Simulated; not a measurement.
Input:

Input:
```yaml
crystal:
  lattice:
    - [4.9151461744, 0.0, 0.0]
    - [0.0, 3.7103390688, 0.0]
    - [0.0, 0.0, 7.0044397588]
  atoms:
    - { symbol: Ni, position: [0.5419158919, 0.25, 0.7930604434] }
    - { symbol: Ni, position: [0.0419158919, 0.25, 0.7069395566] }
    - { symbol: Ni, position: [0.4580841081, 0.75, 0.2069395566] }
    - { symbol: Ni, position: [0.9580841081, 0.75, 0.2930604434] }
    - { symbol: Ni, position: [0.1716060727, 0.25, 0.0600212819] }
    - { symbol: Ni, position: [0.6716060727, 0.25, 0.4399787181] }
    - { symbol: Ni, position: [0.8283939273, 0.75, 0.9399787181] }
    - { symbol: Ni, position: [0.3283939273, 0.75, 0.5600212819] }
    - { symbol: Si, position: [0.708859561, 0.25, 0.1137071599] }
    - { symbol: Si, position: [0.208859561, 0.25, 0.3862928401] }
    - { symbol: Si, position: [0.291140439, 0.75, 0.8862928401] }
    - { symbol: Si, position: [0.791140439, 0.75, 0.6137071599] }
kpoints:
  mp_grid: { grid: [8, 11, 6] }
hamiltonian:
  xc: r2scan
  pseudopotentials: { kind: paw }
scf:
  occupations: { method: gaussian, width: 0.05 }
relax:
  f_tol: 0.01
  max_steps: 60
  cell: { stress_tol: 0.03 }
output: { eigenvalues: true }
```

Output (shortened):

```
Pseudopotential: Ni, paw, valence charge 18
Pseudopotential: Si, paw, valence charge 4
Functional definition: r2SCAN
Crystal: 12 atoms, lattice volume = 127.739 Å³
Basis set: ecut = 500 eV, 3233 PW (Γ), exchange–correlation on 144×120×216 points (64 copies of the dense FFT grid, shifted against one another)
Bands: 96, of which v1, the nominal top of the filled ones, is band 80 counted from 1 (79 counted from 0)
Symmetry: 8 space group operations
Space group: Pnma (ITA 62), of the structure as read, at distance tolerance 5.0e-5 Å
k-points: 120 of 528
SCF 1 converged in 12 iterations: F = -49324.937857 eV  dr2 = 8.46e-8
relax step   1: F+E_penalty+E_count = -49324.93785694 eV  Δ(F+E_penalty+E_count) = +0.000e0 eV  max|allowed force component| = 3.539e-2 eV/Å  Δτ_max = 0.0000 Å  P = -0.062 GPa  Ω = 127.739 Å³  (12 SCF iters, dr2 threshold 1.00e-7 eV, accepted)
Crystal: 12 atoms, lattice volume = 127.760 Å³
SCF 2 converged in 6 iterations: F = -49324.939511 eV  dr2 = 3.90e-7
relax step   2: F+E_penalty+E_count = -49324.93951114 eV  Δ(F+E_penalty+E_count) = -1.654e-3 eV  max|allowed force component| = 2.724e-2 eV/Å  Δτ_max = 0.0017 Å  P = -0.045 GPa  Ω = 127.760 Å³  energy of the carried Pulay correction = -1.801e-5 eV  (6 SCF …
Crystal: 12 atoms, lattice volume = 127.841 Å³
Basis set: ecut = 500 eV, 3231 PW (Γ), exchange–correlation on 144×120×216 points (64 copies of the dense FFT grid, shifted against one another)
SCF 3 converged in 7 iterations: F = -49324.941578 eV  dr2 = 3.52e-7
relax step   3: F+E_penalty+E_count = -49324.94157803 eV  Δ(F+E_penalty+E_count) = -2.067e-3 eV  max|allowed force component| = 1.812e-2 eV/Å  Δτ_max = 0.0062 Å  P = +0.018 GPa  Ω = 127.841 Å³  energy of the carried Pulay correction = -8.590e-5 eV  (7 SCF …
Crystal: 12 atoms, lattice volume = 127.924 Å³
SCF 4 converged in 9 iterations: F = -49324.941746 eV  dr2 = 6.16e-9
relax step   4: F+E_penalty+E_count = -49324.94174586 eV  Δ(F+E_penalty+E_count) = -1.678e-4 eV  max|allowed force component| = 9.428e-3 eV/Å  Δτ_max = 0.0081 Å  P = -0.004 GPa  Ω = 127.924 Å³  energy of the carried Pulay correction = -1.561e-4 eV  (9 SCF …
Crystal: 12 atoms, lattice volume = 127.924 Å³
Basis set: ecut = 500 eV, 3231 PW (Γ), exchange–correlation on 160×108×216 points (64 copies of the dense FFT grid, shifted against one another)
SCF 5 converged in 7 iterations: F = -49324.941906 eV  dr2 = 4.26e-11
relax step   5: F+E_penalty+E_count = -49324.94190650 eV  Δ(F+E_penalty+E_count) = -1.606e-4 eV  max|allowed force component| = 9.403e-3 eV/Å  Δτ_max = 0.0000 Å  P = -0.002 GPa  Ω = 127.924 Å³  stress off target by 1.46e-2 GPa  SCF on the basis re-selected at …
SCF converged after 7 iterations
Free energy (F): -49324.941906 eV
Harris-Foulkes:  -49324.941906 eV  (|F-HF|=7.28e-12)
Internal energy: -49324.934946 eV  (E = F + TS)
E sigma→0 (E₀):  -49324.938426 eV
Entropy (-TS):   -0.006960 eV (-0.580 meV/atom)
Fermi energy:    17.575157 eV
--- Per-component energies (eV) ---
  E_band       = -2427.707164
  E_kinetic    = 2461.975878
  E_local      = -31515.741473  (includes V_loc(G=0)·N_el)
  E_nonlocal   = 5234.450936
  E_hartree    = 13502.321837
  E_xc         = -849.969113
  E_vxc        = -1158.144336  (∫ρ·V_xc dr)
  E_paw        = -15252.589693  (= ΣΔE_a)
  E_vpaw       = -4534.958124  (= ΣTr[D̂ρ^β])
  E_aug_tail   = 0.001901  (compensation charges beyond the density's cutoff)
  E_vtau       = 80.064914  (kinetic-family band-sum trace: ∫τ·v_τ [+ j·A + Jᵃ·Aᵃ] dr)
  E_ewald      = -22902.678939
  E_core_change = -2.706281  (= ΣΔE_core)
  E_smearing   = -0.006960  (= −TS)
  E_closure    = 0.000000  (closes the sum)
  Σ components = -49324.941906   (vs F -49324.941906, Δ=0.00e0)
--- Forces (eV/Å), atoms counted from 1 ---
  atom   1  Ni    -0.00301411     0.00000000    -0.00226492
  atom   2  Ni    -0.00301411     0.00000000     0.00226492
  atom   3  Ni     0.00301411     0.00000000     0.00226492
  atom   4  Ni     0.00301411     0.00000000    -0.00226492
  atom   5  Ni    -0.00750322     0.00000000    -0.00107732
  atom   6  Ni    -0.00750322     0.00000000     0.00107732
  atom   7  Ni     0.00750322     0.00000000     0.00107732
  atom   8  Ni     0.00750322     0.00000000    -0.00107732
  atom   9  Si    -0.00940320     0.00000000    -0.00232261
  atom  10  Si    -0.00940320     0.00000000     0.00232261
  atom  11  Si     0.00940320     0.00000000     0.00232261
  atom  12  Si     0.00940320     0.00000000    -0.00232261
  max |Σ_I F_I| component: 8.67e-18 eV/Å
--- Stress (GPa, compression-positive) ---
        0.007422       0.000000       0.000000
        0.000000       0.001489       0.000000
        0.000000       0.000000      -0.014581
  P = ⅓ Tr σ = -0.0019 GPa (-0.019 kbar)
--- Band table (eV; the first three rows and the last of 120) ---
  k-point 0: bands = ["-89.7091", "-89.7085", "-89.7032", "-89.7032", "-89.5345", "-89.5340", "-89.5263", "-89.5262", "-48.7036", "-48.7004", "-48.6985", "-48.6932", "-48.6670", "-48.6554", "-48.6356", "-48.6264", "-48.6138", "-48.6100", "-48.5814", …
  k-point 1: bands = ["-89.7091", "-89.7086", "-89.7032", "-89.7032", "-89.5344", "-89.5341", "-89.5263", "-89.5262", "-48.7036", "-48.7011", "-48.6976", "-48.6934", "-48.6664", "-48.6565", "-48.6347", "-48.6269", "-48.6136", "-48.6103", "-48.5812", …
  k-point 2: bands = ["-89.7090", "-89.7087", "-89.7032", "-89.7032", "-89.5344", "-89.5341", "-89.5263", "-89.5262", "-48.7033", "-48.7021", "-48.6963", "-48.6940", "-48.6647", "-48.6591", "-48.6325", "-48.6281", "-48.6130", "-48.6111", "-48.5807", …
  k-point 119: bands = ["-89.7062", "-89.7062", "-89.7055", "-89.7055", "-89.5304", "-89.5304", "-89.5304", "-89.5304", "-48.7002", "-48.7002", "-48.6988", "-48.6988", "-48.6527", "-48.6527", "-48.6505", "-48.6505", "-48.5987", "-48.5987", "-48.5976", …
--- Relaxed structure (4 steps of the walk, 4 accepted, 1 SCFs on fresh bases) ---
  F+E_penalty+E_count = -49324.94190650 eV   max|allowed force component| = 9.403e-3 eV/Å   (the final SCF, on the basis selected at the relaxed cell)
  cell:  # Å, volume = 127.9239 Å³
    - [4.947470934527791, 0.0, 0.0]
    - [0.0, 3.6925510440768705, 0.0]
    - [0.0, 0.0, 7.002319250556077]
  atoms:
    - { symbol: Ni, position: [0.542128227180436, 0.25000000000000006, 0.7949039286696107] }
    - { symbol: Ni, position: [0.042128227180435844, 0.25000000000000006, 0.7050960713303894] }
    - { symbol: Ni, position: [0.45787177281956404, 0.7500000000000001, 0.2050960713303895] }
    - { symbol: Ni, position: [0.9578717728195641, 0.7500000000000001, 0.2949039286696105] }
    - { symbol: Ni, position: [0.17020441789623286, 0.25000000000000006, 0.05994380569385585] }
    - { symbol: Ni, position: [0.6702044178962329, 0.25000000000000006, 0.4400561943061441] }
    - { symbol: Ni, position: [0.829795582103767, 0.7500000000000001, 0.9400561943061443] }
    - { symbol: Ni, position: [0.3297955821037671, 0.7500000000000001, 0.5599438056938559] }
    - { symbol: Si, position: [0.7111901624257653, 0.25000000000000006, 0.11467134430930277] }
    - { symbol: Si, position: [0.21119016242576533, 0.25000000000000006, 0.3853286556906973] }
    - { symbol: Si, position: [0.2888098375742346, 0.7500000000000001, 0.8853286556906972] }
    - { symbol: Si, position: [0.7888098375742346, 0.7500000000000001, 0.6146713443093029] }
```

Cost: very roughly 12 core-minutes on shared cores.

The cell was relaxed with r²SCAN under the symmetry of its start. The run is not spin-polarised.

Potentials: the later of the program's two PAW sets.

The program is a plane-wave DFT code.
